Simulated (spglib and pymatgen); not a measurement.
Film: K2Sn2O3, I2₁3 (No. 199), a = b = c = 8.3569 Å, α = β = γ = 90.00°.

Substrate: GaAs, F-43m (No. 216), a = b = c = 5.7502 Å, α = β = γ = 90.00°; face (111).

### Question
How well do low-index faces of K2Sn2O3 match GaAs (111)? Give a small common cell within about 3 % in length and 1 % in angle.

### Answer
One answer among several that fit: lattice matching after Zur and McGill, cells up to 250 Å², about 3 % in length and 1 % in angle, strain as put on the film; geometry alone, chemistry at the interface ignored.

```json
[
 {"film face": "(001)", "film meshes": "none", "substrate meshes": "–", "area (Å²)": "–", "side 1 (Å)": "–", "side 2 (Å)": "–", "angle (°)": "–", "strain 1 (%)": "–", "strain 2 (%)": "–"},
 {"film face": "(110)", "film meshes": "3", "substrate meshes": "10", "area (Å²)": "143.2", "side 1 (Å)": "7.04", "side 2 (Å)": "20.33", "angle (°)": "90.0", "strain 1 (%)": "-2.7", "strain 2 (%)": "-0.7"},
 {"film face": "(111)", "film meshes": "none", "substrate meshes": "–", "area (Å²)": "–", "side 1 (Å)": "–", "side 2 (Å)": "–", "angle (°)": "–", "strain 1 (%)": "–", "strain 2 (%)": "–"},
 {"film face": "(211)", "film meshes": "none", "substrate meshes": "–", "area (Å²)": "–", "side 1 (Å)": "–", "side 2 (Å)": "–", "angle (°)": "–", "strain 1 (%)": "–", "strain 2 (%)": "–"}
]
```

GaAs: Structure: Materials Project mp-2534, relaxed with DFT.

Coordinates from mp-8624 of the Materials Project (computed, not measured). Worked out with spglib and pymatgen to 0.01 Å.
